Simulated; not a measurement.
VSi:
```
CELL_PARAMETERS angstrom
      0.00000     2.96005     2.96005
      2.96005     0.00000     2.96005
      2.96005     2.96005     0.00000
ATOMIC_POSITIONS crystal
  V  0.00000 0.00000 0.00000
  Si 0.25000 0.25000 0.25000
  V  0.50000 0.50000 0.50000
  Si 0.75000 0.75000 0.75000
```
The run is spin-polarised; directions of the spins, atom by atom: ↑ 0 ↓ 0.

Relaxed with PBEsol. Special points in fractions of this cell's reciprocal vectors: Γ (0.000, 0.000, 0.000); X (0.500, 0.000, 0.500); U (0.625, 0.250, 0.625); K (0.375, 0.375, 0.750); L (0.500, 0.500, 0.500); W (0.500, 0.250, 0.750).

Task: List the band energies nearest the Fermi level at these points for the unnamed program at the PBEsol level (PAW).

Result: In eV from the Fermi level; about four levels below and three above (degenerate sets whole), none deeper than 8.9 eV; points with the same levels are listed once.

```csv
k,below,above
Γ ↑,-4.89 -4.89 -4.89 -2.76 -2.29 -2.29,1.34 1.34 1.34
X ↑,-2.21 -1.22 -1.07 -1.07,0.33 0.33 1.50
U ↑,-1.85 -1.16 -1.02 -0.84,0.26 0.37 0.98
L ↑,-1.73 -1.08 -0.52 -0.52,0.44 0.44 3.18
W ↑,-2.43 -2.43 -1.16 -0.98 -0.94,0.09 0.77 0.77
```

Space group Pm-3m (CsCl type). A made-up cell: these elements were put on the sites of a structure type; neither database checked (COD, Materials Project) lists it. Whether it is the stable phase at ambient conditions was not checked. The cell was relaxed with PBEsol under the symmetry of its start, as lowered by the spin order. At this level the phase is mechanically unstable. Magnetic state: antiferromagnetic, chosen from 3 collinear starts compared on coarse meshes (ties went to the first, and starts can fall back to one state), not a proven ground state. Point labels and valley counts follow the cell and symmetry of the run, lower than the named group.

Potentials: the earlier of the program's two PAW sets. The files were generated under PBE; for other functionals the program regenerates the frozen cores, and for LDA and PBEsol the local potential too.
